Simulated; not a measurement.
### Question
TiH$_{2}$ in space group I4/mmm (No. 139; H on 4d, Ti on 2a) is relaxed with DFT-r²SCAN with PAW potentials. What lattice parameters of the conventional cell result?

### Answer
a = 3.197 Å, c = 4.167 Å.

### Question
Is it a metal or does it have a gap at this level?

### Answer
No gap at this level.

The workflow started from an entry of the Crystallography Open Database (COD), which files this formula under 2 space groups. Whether it is the stable phase at ambient conditions was not checked. The cell was relaxed with r²SCAN under the symmetry of its start; whether a distortion lowers the energy is not shown. The run is not spin-polarised.

Potentials: the later of the program's two PAW sets.
